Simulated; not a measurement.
Level of theory: DFT PBE, scalar-relativistic, plane waves, PAW. All cells share a 420 eV cutoff and Γ-centred k meshes spaced about 0.3 Å⁻¹ or finer (0.25 for metals, 2π included). No spin polarisation in the final relaxations.

Temperature and zero-point effects are left out. All come from trial cells, and lower structures may exist.

**Question.** Which of these relaxed structures of CaHCl is the lowest in energy?
1.

```
Ca H Cl
1.0
     3.75431    0.00000    0.00000
     0.00000    3.75431    0.00000
     0.00000    0.00000    7.58275
Ca H Cl
2 2 2
Direct
  0.50000 0.00000 0.82415
  0.00000 0.50000 0.17585
  0.00000 0.00000 0.00000
  0.50000 0.50000 0.00000
  0.00000 0.50000 0.67191
  0.50000 0.00000 0.32809
```

2.

```
Ca H Cl
1.0
     3.81780    0.00000    0.00000
    -1.90890    3.30631    0.00000
     0.00000    0.00000    4.14579
Ca H Cl
1 1 1
Direct
  0.33333 0.66667 0.00000
  0.66667 0.33333 0.00000
  0.00000 0.00000 0.50000
```

3.

```
Ca H Cl
1.0
     4.81784   -1.96876    0.00000
     4.81784    1.96876    0.00000
    -1.97748    0.00000    6.57708
Ca H Cl
2 2 2
Direct
  0.79664 0.79664 0.23146
  0.20336 0.20336 0.76854
  0.33019 0.33019 0.09832
  0.66981 0.66981 0.90168
  0.10717 0.10717 0.33228
  0.89283 0.89283 0.66772
```

4.

```
Ca H Cl
1.0
    -1.82269    1.82269    8.68067
     1.82269   -1.82269    8.68067
     1.82269    1.82269   -8.68067
Ca H Cl
2 2 2
Direct
  0.58844 0.58844 0.00000
  0.41156 0.41156 0.00000
  0.00000 0.50000 0.50000
  0.50000 0.00000 0.50000
  0.84228 0.84228 0.00000
  0.15772 0.15772 0.00000
```

**Answer.** 1. It has space group P4/nmm (No. 129); the next, 3, with space group C2/m (No. 12), lies 61 meV/atom higher. Counting Cl or H atoms around Ca (for each partner element, those within 1.25 times its shortest distance or 1.15 times the sum of covalent radii, where it is the nearest in units of that sum or under 1.3), the lowest has Ca 8 and the next has Ca 7.

No dispersion correction is applied, so the spacing and binding between layers, chains or molecules are poorly described (P4/nmm, I4/mmm), and this can change margins and order among such cells. With hydrogen, zero-point motion can shift such differences by 10 meV/atom or more. With atoms moved at random, P4/nmm and C2/m came back. Without a clear test, and held by symmetry: P-6m2 and I4/mmm. The P4/nmm cell has the structure into which a cell as deposited in COD relaxes. Some structure types and database cells were kept out of the candidates from the start, so a known form may be missing.

Run times: 10 of the runs behind this (PBE cell relaxation; inputs of 3 to 6 atoms) took 7.3 to 80 s of wall time each (median 31 s), on one thread of Arm Neoverse V2. Launch command: `dft run input.yaml --threads 1 --pin off --max-ram 2560MiB --backend cpu --events-out ev --progress --plain --runs-dir out`. The hosts were shared with other jobs. The program was a development build.
